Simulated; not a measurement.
Is this Mg₂CdSe₃ stable against decomposition?

Theory: DFT PBE, scalar-relativistic, plane waves, PAW. Settings: cutoff 420 eV, Γ-centred meshes spaced at most about 0.3 Å⁻¹ (2π included), Gaussian smearing. No spin polarisation.

The zero of energy is the elements' standard structures at the same level; no fitted shifts are applied.

All energies are static (0 K, no zero-point motion). The reference form of Se is held partly by dispersion forces, which this level lacks.

The competitors are the elements and 14 reference phases of this chemical system (from databases or known types, among them CdSe, CdSe2, Mg15Cd, Mg2Cd, Mg3Cd, Mg5Cd, Mg7Cd, MgCd), relaxed at the same level; other known phases may be missing.

The candidate was reached from: Mg and Cd ordered on rock salt sites.

```yaml
crystal:
  lattice:
    - [-1.97765, 1.97765, 8.40246]
    - [1.97765, -1.97765, 8.40246]
    - [1.97765, 1.97765, -8.40246]
  atoms:
    - { symbol: Mg, position: [0.66689, 0.66689, 0.00000] }
    - { symbol: Mg, position: [0.33311, 0.33311, 0.00000] }
    - { symbol: Cd, position: [0.00000, 0.00000, 0.00000] }
    - { symbol: Se, position: [0.83043, 0.83043, 0.00000] }
    - { symbol: Se, position: [0.50000, 0.50000, 0.00000] }
    - { symbol: Se, position: [0.16957, 0.16957, 0.00000] }
```

Question: Where does it stand against these competitors?

Answer: Not stable. Its formation energy is -0.974 eV/atom. The lowest competing mixture at this composition is this:

```csv
phase,space group,source,share of atoms,ΔE_f (eV/atom)
CdSe,F-43m (No. 216),Materials Project,0.3333,-0.633
MgSe,P6_3mc (No. 186),Materials Project,0.6667,-1.261
```

The mixture lies at -1.052 eV/atom, and the candidate lies 78 meV/atom above it. The candidate matches no cell in the subsets of the Crystallography Open Database and the Materials Project at hand. It is metastable at best. Whether it is a true minimum wasn't tested by phonons.
